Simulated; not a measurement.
**Is this Ga₃As stable against decomposition?**

These are results of DFT PBE, scalar-relativistic, plane waves, PAW, not measurements. Settings: cutoff 420 eV, Γ-centred meshes spaced at most about 0.3 Å⁻¹, and about 0.25 Å⁻¹ or finer for metals (2π included), Gaussian smearing. No spin polarisation.

Energies over the elements count from the elements' standard structures at the same level, with no fitted energy shifts.

These are static total energies at zero pressure. The reference form of As is held partly by dispersion forces, which this level lacks.

The competitors are the elements and 2 reference phases of this chemical system (from databases or known types: Ga3As, GaAs), relaxed at the same level; other known phases may be missing.

The candidate was reached from: random cell.

```cif
data_structure
_symmetry_space_group_name_H-M 'P-6m2'
_symmetry_Int_Tables_number 187
_cell_length_a 4.1379
_cell_length_b 4.1379
_cell_length_c 8.0516
_cell_angle_alpha 90.000
_cell_angle_beta 90.000
_cell_angle_gamma 120.000
_cell_volume 119.39
loop_
_atom_site_label
_atom_site_type_symbol
_atom_site_symmetry_multiplicity
_atom_site_Wyckoff_symbol
_atom_site_fract_x
_atom_site_fract_y
_atom_site_fract_z
_atom_site_occupancy
Ga1 Ga 2 h 0.33333 0.66667 0.16279 1
Ga2 Ga 1 d 0.33333 0.66667 0.50000 1
As1 As 1 b 0.00000 0.00000 0.50000 1
```

The lowest competing mixture at this composition:

```
phase      space group   source  share of atoms  ΔE_f (eV/atom)
   Ga                -  element          0.5000         -0.0013
 GaAs  F-43m (No. 216)      COD          0.5000          -0.352
```

The lowest database cell of Ga (-0.0013) lies slightly below the reference, hence the non-zero entry.

Question: What are the hull's energy here, the candidate's formation energy and its margin?

Answer: The hull lies at -0.177 eV/atom, the weighted sum of the last column. The candidate has 0.397 eV/atom, which is 0.57 eV/atom above it. The candidate matches no cell in the subsets of the Crystallography Open Database and the Materials Project at hand. A phase this far over the hull is unlikely to be made.
